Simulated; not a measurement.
Method: DFT PBE+D3(BJ), scalar-relativistic, plane waves, PAW. All cells share a 420 eV cutoff and Γ-centred k meshes spaced at most about 0.3 Å⁻¹ (about 0.25 or finer for metals, 2π included). No spin polarisation.

These are static total energies at zero pressure.

Two relaxed structures of TiB4:

1.

```
CELL_PARAMETERS angstrom
3.01116 0.00000 0.00000
-1.50558 2.60774 0.00000
0.00000 0.00000 4.99065
ATOMIC_POSITIONS crystal
Ti 0.00000 0.00000 0.00000
B 0.33333 0.66667 0.69191
B 0.66667 0.33333 0.69191
B 0.33333 0.66667 0.30809
B 0.66667 0.33333 0.30809
```

2.

```
CELL_PARAMETERS angstrom
1.51953 -2.59156 0.00000
1.51953 2.59156 0.00000
-0.53319 0.00000 4.85885
ATOMIC_POSITIONS crystal
Ti 0.00000 0.00000 0.00000
B 0.58061 0.24108 0.67157
B 0.24108 0.58061 0.67157
B 0.75892 0.41939 0.32843
B 0.41939 0.75892 0.32843
```

Question: Which is lower in energy, and by how much?

Answer: Cell 2 is lower, by 68 meV/atom. Cell 1 has space group P6/mmm (No. 191), 7.8 Å³/atom and no gap on its mesh; cell 2 has space group C2/m (No. 12), 7.7 Å³/atom and no gap. Cell 1 and cell 2 both hold B–B nets. In cell 1, around Ti lie 12 B at 2.32 Å; B has 3 B at 1.74 Å, 1 B at 1.92 Å and 3 Ti at 2.32 Å. In cell 2, Ti is surrounded by 12 B at 2.31–2.44 Å; B has 4 B at 1.73–1.82 Å, 1 B at 2.03 Å and 3 Ti at 2.31–2.44 Å. Origin: cell 1, invented; cell 2, invented, then shaken at random and relaxed again. Shaken at random and relaxed again, cell 1 falls into cell 2, 68 meV/atom lower, so it is a saddle point or a shallow minimum. Checks on cell 2: no imaginary mode at Γ (other wave vectors untested).

Cells without such a test can be saddle points.
